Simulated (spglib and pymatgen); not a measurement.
Film: LiCrO2, R-3m, hexagonal axes (No. 166), a = b = 2.9193 Å, c = 14.2527 Å, α = β = 90.00°, γ = 120.00°.

Substrate: CaF2, Fm-3m (No. 225), a = b = c = 5.5160 Å, α = β = γ = 90.00°; face (111).

Q: Find a small coincidence cell for low-index faces of LiCrO2 on CaF2 (111), and its misfit.

A: Several could match; the one computed here: lattice matching after Zur and McGill, cells up to 250 Å², about 3 % in length and 1 % in angle, strain as put on the film; geometry alone, chemistry at the interface ignored.

```tsv
film face	film meshes	substrate meshes	area (Å²)	side 1 (Å)	side 2 (Å)	angle (°)	strain 1 (%)	strain 2 (%)
(001)	7	4	52.7	7.80	7.80	60.0	+1.0	+1.0
(100)	none	–	–	–	–	–	–	–
(110)	8	15	197.6	11.70	17.87	70.9	+0.4	+2.3
(012)	6	7	92.2	10.32	10.32	60.0	+2.4	+2.1
```

CaF2: The structure is the DFT-relaxed one (GGA, GGA+U or r2SCAN) of Materials Project entry mp-2741.

Structure: Materials Project mp-18793, relaxed with DFT. (spglib and pymatgen; tolerance 0.01 Å.)
